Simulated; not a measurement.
input.yaml:

```yaml
crystal:
  lattice:
    - [0.0, 3.3190265035, 3.3190265035]
    - [3.3190265035, 0.0, 3.3190265035]
    - [3.3190265035, 3.3190265035, 0.0]
  atoms:
    - { symbol: Pa, position: [0.0, 0.0, 0.0] }
    - { symbol: S, position: [0.25, 0.25, 0.25] }
    - { symbol: S, position: [0.75, 0.75, 0.75] }
basis:
  ecutwfc: 420
  ecutrho_ratio: 4
kpoints:
  mp_grid: { grid: [6, 6, 6] }
hamiltonian:
  xc: pbe
  hubbard: { sites: [{ species: Pa, l: f, u_eff: 3.0 }] }
scf:
  occupations: { method: gaussian, width: 0.05 }
output:
  forces: true
  stress: true
  eigenvalues: true
  populations: true
  hubbard: { sites: [{ species: Pa, l: f }] }
```

Launched as:
```sh
dft run input.yaml --threads 2 --pin off --max-ram 3072MiB --backend cpu --events-out ev --progress --plain --runs-dir out
```

The structure was built from a prototype; whether the compound forms in it isn't claimed.

**Question.** What will the run give?

**Answer.** Pressure -4.3 GPa, gap on the mesh zero (metallic) (PBE+U, scalar-relativistic).

**Question.** About how long does the run take on 2 threads of Arm Neoverse V2, with other jobs on the host, and how much memory does it need?

**Answer.** About 2.8 s, with a peak of 0.35 GiB.

What the program printed, in part:

```
S: projections on atomic orbitals take those of the free atom [Ne] 3s2 3p4, of charge +0.00 (hamiltonian.pseudopotentials.projection_atoms); the dataset's partial waves leave at most 1.6e-7 of an orbital's norm unspanned inside its sphere
band count auto-derived: 22, from the close of a first SCF at 17 (N_el = 25.0; filled up to band 13; 17 by the electrons, moments and atoms)
Pseudopotentials: kind: paw
Pseudopotential: Pa, paw, valence charge 13, recommended cutoff 420 eV (normal), Pa.paw
Pseudopotential: S, paw, valence charge 6, recommended cutoff 420 eV (normal), S.paw
Crystal: 3 atoms, lattice volume = 73.124 Å³
Basis set: ecut = 420 eV, 1459 PW (Γ), exchange–correlation on 64×64×64 points (8 copies of the dense FFT grid, shifted against one another)
Bands: 17, of which v1, the nominal top of the filled ones, is band 13 counted from 1 (12 counted from 0)
Symmetry: 48 space group operations
Space group: Fm-3m (ITA 225), of the structure as read, at distance tolerance 4.2e-5 Å
k-points: 16 of 216
Initial density: superposition of atomic densities (chi_scale 0.1, normalization cell, long waves kept (reshape's long-wave potential 0.00 eV rms))
Initial wavefunctions: pseudopotential atomic-orbital guess
Functional: x = pbe(κ = 0.804, μ = 0.21951), c = pbe(β = 0.06672)
iter 1 solved again at ethr=2.69e-3 eV; its pass at ethr=3.10e-3 eV (dr2=6.71e-1 eV) is discarded
```

SCF trace (energy estimate counted from the last row; the run made several SCF loops, for ionic steps, more bands or searches for a lower state, numbered loop.iteration):
| iteration | ΔE (eV) | density residual (eV) |
| --- | --- | --- |
| 1.1 | 0.055 | 6.75e-1 |
| 1.2 | 0.042 | 3.11e-1 |
| 1.3 | 1.6e-03 | 9.07e-2 |
| 1.4 | 4.6e-03 | 1.23e-2 |
| 1.5 | 1.1e-03 | 1.08e-3 |
| 1.6 | 1.4e-04 | 4.12e-4 |
| 1.7 | 6.0e-06 | 2.43e-5 |
| 1.8 | 1.0e-06 | 3.19e-6 |
| 1.9 | 0.000 | 1.41e-8 |
| 2.1 | 0.000 | 1.36e-8 |
| 2.2 | 0.000 | 1.76e-8 |

```
SCF 2 converged in 2 iterations: F = -15454.504537 eV  dr2 = 1.76e-8
SCF converged after 11 iterations (9 of them on 17 bands)
Free energy (F): -15454.504537 eV
E sigma→0 (E₀):  -15454.499638 eV
Entropy (-TS):   -0.009799 eV (-3.266 meV/atom)
Fermi energy:    11.231933 eV
--- Per-component energies (eV) ---
  E_band       = -31.121825
  E_kinetic    = 458.457516
  E_local      = -760.686569  (includes V_loc(G=0)·N_el)
  E_nonlocal   = 248.085022
  E_hartree    = 242.837670
  E_xc         = -428.217854
  E_vxc        = -351.543914  (∫ρ·V_xc dr)
  E_hubbard    = 2.087526  (on-site DFT+U / exact-exchange correction)
  E_vhub       = 1.645383  (the Hubbard potential's part of the band-sum identity)
  E_paw        = -13662.116414  (= ΣΔE_a)
  E_vpaw       = -112.756161  (= ΣTr[D̂ρ^β])
  E_aug_tail   = 0.000006  (compensation charges beyond the density's cutoff)
  E_ewald      = -1554.941641
  E_smearing   = -0.009799  (= −TS)
--- Forces (eV/Å), atoms counted from 1 ---
  atom   1  Pa     0.00000000     0.00000000     0.00000000
  atom   2  S      0.00000000     0.00000000     0.00000000
  atom   3  S      0.00000000     0.00000000     0.00000000
--- Stress (GPa, compression-positive) ---
       -4.310729       0.000000       0.000000
        0.000000      -4.310729       0.000000
        0.000000       0.000000      -4.310729
  P = ⅓ Tr σ = -4.3107 GPa (-43.107 kbar)
--- Band table (eV; the first three rows and the last of 16) ---
  k-point 0: bands = ["-32.4270", "-8.8210", "-8.8210", "-8.8210", "-3.4309", "-1.2903", "5.2489", "5.2489", "5.2489", "8.6804", "8.6804", "8.6804", "11.3246", "11.3246", "11.7514", "12.1021", "12.1021", "12.1021", "12.3603", "12.3603", "12.3603", "14.0649"]
  k-point 1: bands = ["-32.4256", "-8.9322", "-8.8314", "-8.8314", "-3.1410", "-1.4864", "5.4339", "5.4339", "5.7830", "8.2402", "8.3666", "8.3666", "11.4715", "11.4715", "11.7550", "12.0203", "12.1048", "12.1259", "12.1259", "12.5658", "12.5658", "14.6982"]
  k-point 2: bands = ["-32.4229", "-9.1321", "-8.8521", "-8.8521", "-2.6688", "-1.6694", "5.8280", "5.8280", "6.7918", "7.3899", "7.9531", "7.9531", "11.3487", "11.5818", "11.5818", "11.9464", "12.1102", "12.1497", "12.1497", "12.5717", "12.5717", "13.9753"]
  k-point 15: bands = ["-32.4195", "-9.1824", "-9.0117", "-8.9221", "-2.0546", "-1.7634", "4.9120", "6.1203", "7.0647", "7.7690", "8.2978", "8.7302", "11.2261", "11.4690", "11.5537", "11.8553", "11.9718", "12.1487", "12.4287", "12.4859", "13.1676", "14.0465"]
--- Löwdin populations: 3 sites ---
  site symbol       q [e]
     0     Pa     12.6972
     1      S      6.1050
     2      S      6.1050
--- Occupation matrices: 1 shell (run DFT+U table (all-electron-ortho-atomic); ε = 3.89e-3) ---
  Pa0 f_5F -      Tr n = 0.8432  λ = 0.029 0.029 0.029 0.177 0.177 0.177 0.226
```

Scalar-relativistic only: spin–orbit splittings of the heavy atoms' levels are missing. Spin polarisation wasn't allowed in this run, so with an open shell this may not be the ground state. A U this large suits oxides and halides; in a less ionic compound it may overlocalise the f shell and swell the cell.
